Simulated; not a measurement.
Unnamed-code input:

Unnamed-code input:
```yaml
crystal:
  lattice:
    - [-1.4073442402, 1.4073442402, 1.4073442402]
    - [1.4073442402, -1.4073442402, 1.4073442402]
    - [1.4073442402, 1.4073442402, -1.4073442402]
  atoms:
    - { symbol: Cr, position: [0.0, 0.0, 0.0] }
kpoints:
  mp_grid: { grid: [20, 20, 20] }
basis: { xc_grid: 2 }
hamiltonian:
  xc: pbesol
  pseudopotentials: { paw: { folder: ./paw }, kind: paw }
scf:
  occupations: { method: gaussian, width: 0.1 }
relax:
  f_tol: 0.01
  max_steps: 60
  cell: { stress_tol: 0.03 }
output: { eigenvalues: true }
```

Output (shortened):

```
Relaxation: its limit of steps is 60 (relax.max_steps)
Pseudopotentials: kind: paw
Pseudopotential: Cr, paw, valence charge 14
Functional definition: PBEsol
Crystal: 1 atoms, lattice volume = 11.150 Å³
Basis set: ecut = 420 eV, 225 PW (Γ), exchange–correlation on 36×36×36 points (8 copies of the dense FFT grid, shifted against one another)
Bands: 11, of which v1, the nominal top of the filled ones, is band 7 counted from 1 (6 counted from 0)
Symmetry: 48 space group operations
Space group: Im-3m (ITA 229), of the structure as read, at distance tolerance 2.2e-5 Å
k-points: 256 of 8000
PAW frozen core: Cr, regenerated for the run's functional, and the local potential with it
Initial density: superposition of atomic densities (chi_scale 0.1, normalization cell)
Initial wavefunctions: pseudopotential atomic-orbital guess
Eigensolver: davidson
Functional: x = pbesol(κ = 0.804, μ = 0.12345679012345678), c = pbesol(β = 0.046)
SCF iter   1: F=—  HF=-3351.033917 eV  |F-HF|=—  |Δ(HF+E_count)|=         —  Δρ=2.63e-1  dr2=6.11e0  ethr=3.10e-3  ⟨swp⟩=4.0  Hψ=13519  notcnv=0
all-band conjugate gradients solve this SCF's bands
preconditioner: auto → none
SCF iter   2: F=—  HF=-3349.604605 eV  |F-HF|=—  |Δ(HF+E_count)|=    1.43e0  Δρ=1.28e-1  dr2=1.06e0  ethr=3.10e-3  ⟨swp⟩=3.0  Hψ=8597  notcnv=0  defer=14
SCF iter   3: F=—  HF=-3349.217388 eV  |F-HF|=—  |Δ(HF+E_count)|=   3.87e-1  Δρ=2.58e-2  dr2=4.46e-2  ethr=3.10e-3  ⟨swp⟩=2.7  Hψ=6926  notcnv=0  defer=22
SCF iter   4: F=—  HF=-3349.203491 eV  |F-HF|=—  |Δ(HF+E_count)|=   1.39e-2  Δρ=8.82e-3  dr2=5.50e-3  ethr=3.19e-4  ⟨swp⟩=2.0  Hψ=4792  notcnv=0  defer=22
SCF iter   5: F=—  HF=-3349.201757 eV  |F-HF|=—  |Δ(HF+E_count)|=   1.73e-3  Δρ=4.54e-4  dr2=6.68e-6  ethr=3.93e-5  ⟨swp⟩=2.8  Hψ=5367  notcnv=0  defer=22
SCF iter   6: F=—  HF=-3349.201760 eV  |F-HF|=—  |Δ(HF+E_count)|=   3.24e-6  Δρ=8.27e-5  dr2=3.91e-7  ethr=4.77e-8  ⟨swp⟩=2.1  Hψ=3542  notcnv=0  defer=22
SCF iter   7: F=-3349.201760 eV  HF=-3349.201760 eV  |F-HF|=1.03e-9  |Δ(HF+E_count)|=   3.09e-9  Δρ=6.38e-6  dr2=2.17e-9  ethr=7.14e-10  ⟨swp⟩=5.2  Hψ=12360  notcnv=0
SCF 1 converged in 7 iterations: F = -3349.201760 eV  dr2 = 2.17e-9
relax step   1: F+E_penalty+E_count = -3349.20176050 eV  Δ(F+E_penalty+E_count) = +0.000e0 eV  max|allowed force component| = 0.000e0 eV/Å  Δτ_max = 0.0000 Å  P = -0.129 GPa  Ω = 11.150 Å³  (7 SCF iters, dr2 threshold 1.00e-7 eV, accepted)
density extrapolation: transplant  |δρ|_rms = 1.076e-1 e/Å³  SAD shift = 6.845e-4 e/Å³
Crystal: 1 atoms, lattice volume = 11.146 Å³
Initial density: handed on by an earlier stage of this run
Initial wavefunctions: those handed on with the density
iter 1 solved again at ethr=2.48e-9 eV; its pass at ethr=3.10e-3 eV (dr2=3.47e-7 eV) is discarded
SCF iter   1: F=—  HF=-3349.201764 eV  |F-HF|=—  |Δ(HF+E_count)|=         —  Δρ=6.34e-5  dr2=3.85e-7  ethr=2.48e-9  ⟨swp⟩=1.3  Hψ=15967  notcnv=0
preconditioner: auto → none
SCF iter   2: F=—  HF=-3349.201764 eV  |F-HF|=—  |Δ(HF+E_count)|=   5.87e-7  Δρ=4.12e-5  dr2=9.78e-8  ethr=2.48e-9  ⟨swp⟩=2.5  Hψ=4369  notcnv=0
SCF iter   3: F=-3349.201764 eV  HF=-3349.201764 eV  |F-HF|=5.21e-9  |Δ(HF+E_count)|=   2.61e-8  Δρ=1.10e-5  dr2=4.31e-9  ethr=2.96e-10  ⟨swp⟩=5.0  Hψ=12120  notcnv=0
SCF 2 converged in 3 iterations: F = -3349.201764 eV  dr2 = 4.31e-9
relax step   2: F+E_penalty+E_count = -3349.20176439 eV  Δ(F+E_penalty+E_count) = -3.893e-6 eV  max|allowed force component| = 0.000e0 eV/Å  Δτ_max = 0.0000 Å  P = -0.029 GPa  Ω = 11.146 Å³  energy of the carried Pulay correction = +1.935e-6 eV  (3 SCF iters, dr2 threshold 4.15e-8 eV, accepted)
Crystal: 1 atoms, lattice volume = 11.146 Å³
Initial wavefunctions: pseudopotential atomic-orbital guess (no wavefunctions were taken with the density)
iter 1 solved again at ethr=8.57e-9 eV; its pass at ethr=3.10e-3 eV (dr2=1.20e-6 eV) is discarded
SCF iter   1: F=—  HF=-3349.201764 eV  |F-HF|=—  |Δ(HF+E_count)|=         —  Δρ=1.09e-5  dr2=4.19e-9  ethr=8.57e-9  ⟨swp⟩=2.1  Hψ=20496  notcnv=0
preconditioner: auto → none
SCF iter   2: F=—  HF=-3349.201764 eV  |F-HF|=—  |Δ(HF+E_count)|=   6.46e-7  Δρ=5.44e-6  dr2=9.14e-10  ethr=2.99e-11  ⟨swp⟩=2.0  Hψ=3555  notcnv=0
SCF iter   3: F=—  HF=-3349.201764 eV  |F-HF|=—  |Δ(HF+E_count)|=   2.14e-9  Δρ=1.51e-6  dr2=1.63e-10  ethr=6.53e-12  ⟨swp⟩=2.0  Hψ=4368  notcnv=0
SCF iter   4: F=—  HF=-3349.201764 eV  |F-HF|=—  |Δ(HF+E_count)|=  4.68e-11  Δρ=1.06e-6  dr2=9.43e-11  ethr=1.16e-12  ⟨swp⟩=2.0  Hψ=4554  notcnv=0
SCF iter   5: F=—  HF=-3349.201764 eV  |F-HF|=—  |Δ(HF+E_count)|=  1.82e-11  Δρ=4.43e-7  dr2=1.61e-11  ethr=1.00e-12  ⟨swp⟩=1.0  Hψ=2816  notcnv=0
SCF iter   6: F=-3349.201764 eV  HF=-3349.201764 eV  |F-HF|=0.00e0  |Δ(HF+E_count)|=  2.73e-12  Δρ=9.21e-8  dr2=7.00e-13  ethr=1.00e-12  ⟨swp⟩=3.2  Hψ=9475  notcnv=0
SCF 3 converged in 6 iterations: F = -3349.201764 eV  dr2 = 7.00e-13
relax step   3: F+E_penalty+E_count = -3349.20176421 eV  Δ(F+E_penalty+E_count) = +1.808e-7 eV  max|allowed force component| = 0.000e0 eV/Å  Δτ_max = 0.0000 Å  P = -0.030 GPa  Ω = 11.146 Å³  stress off target by 2.97e-2 GPa  SCF on the basis re-selected at this cell (its energy is not comparable with the rows above)  (6 SCF iters)
basis re-selected at this cell: Δ(F+E_penalty+E_count) = +1.808e-7 eV, ΔP = -0.001 GPa vs the last step
SCF converged after 6 iterations
Free energy (F): -3349.201764 eV
Harris-Foulkes:  -3349.201764 eV  (|F-HF|=0.00e0)
Internal energy: -3349.198510 eV  (E = F + TS)
E sigma→0 (E₀):  -3349.200137 eV
Entropy (-TS):   -0.003254 eV (-3.254 meV/atom)
Fermi energy:    20.138785 eV
--- Per-component energies (eV) ---
  E_band       = -134.307178
  E_kinetic    = 304.565021
  E_local      = -1066.974769  (includes V_loc(G=0)·N_el)
  E_nonlocal   = 43.240275
  E_hartree    = 501.072971
  E_xc         = -116.228489
  E_vxc        = -148.597150  (∫ρ·V_xc dr)
  E_paw        = -1190.261770  (= ΣΔE_a)
  E_vpaw       = -268.687340  (= ΣTr[D̂ρ^β])
  E_aug_tail   = 0.000882  (compensation charges beyond the density's cutoff)
  E_ewald      = -1824.772631
  E_core_change = 0.160000  (= ΣΔE_core)
  E_smearing   = -0.003254  (= −TS)
  E_closure    =  0.000000  (closes the sum)
  Σ components = -3349.201764   (vs F -3349.201764, Δ=0.00e0)
  [band-id]    e_kinetic+e_local+e_nonlocal+2·e_hartree+e_vxc+e_vpaw+e_augmentation_tail = -134.307140   (vs E_band -134.307178, Δ=3.83e-5)
--- Forces (eV/Å), atoms counted from 1 ---
  atom   1  Cr     0.00000000     0.00000000     0.00000000
  max |Σ_I F_I| component: 0.0 eV/Å
--- Stress (GPa, compression-positive) ---
       -0.029749       0.000000       0.000000
        0.000000      -0.029749       0.000000
        0.000000       0.000000      -0.029749
  P = ⅓ Tr σ = -0.0297 GPa (-0.297 kbar)
  The stress holds the Pulay correction. Without it, at fixed plane waves, as pw.x and ABINIT print it: P = -0.1080 GPa
  The stress includes an estimate of the error left by incomplete SCF convergence (largest component -0.0001 GPa).
--- Band table (eV; the first three rows and the last of 256) ---
  k-point 0: bands = ["-51.5518", "-22.3654", "-22.3654", "-22.3654", "12.0812", "19.1615", "19.1615", "19.1615", "21.2969", "21.2969", "42.6629"]
  k-point 1: bands = ["-51.5459", "-22.3922", "-22.3736", "-22.3656", "12.1950", "19.1159", "19.1545", "19.2409", "21.2443", "21.3001", "42.3981"]
  k-point 2: bands = ["-51.5289", "-22.4694", "-22.3972", "-22.3662", "12.5279", "18.9852", "19.1221", "19.4746", "21.1156", "21.3110", "41.6504"]
  k-point 255: bands = ["-51.1417", "-23.0784", "-23.0784", "-23.0784", "15.5256", "15.5256", "22.7361", "22.7361", "22.7361", "30.9764", "30.9764"]
  band table: 11 of 11 bands, residual norms ≤ 1.0e-3 eV
--- Relaxed structure (2 steps of the walk, 2 accepted, 1 SCFs on fresh bases) ---
  F+E_penalty+E_count = -3349.20176421 eV   max|allowed force component| = 0.000e0 eV/Å   (the final SCF, on the basis selected at the relaxed cell)
to start a new deck from the relaxed geometry:
  cell:  # Å, volume = 11.1457 Å³
    - [-1.4071780011168373, 1.4071780011168373, 1.4071780011168373]
    - [1.4071780011168373, -1.4071780011168373, 1.4071780011168373]
    - [1.4071780011168373, 1.4071780011168373, -1.4071780011168373]
  atoms:
    - { symbol: Cr, position: [0.0, 0.0, 0.0] }
```

Cost: about 7 core-seconds (a rough figure) on shared cores.

Symmetry was held in the PBEsol relaxation. The run is not spin-polarised. Textbook magnetic order: a spin-density-wave antiferromagnet.

Potentials: the earlier of the program's two PAW sets. The files were generated under PBE; for other functionals the program regenerates the frozen cores, and for LDA and PBEsol the local potential too.

The unnamed code is a plane-wave DFT program.
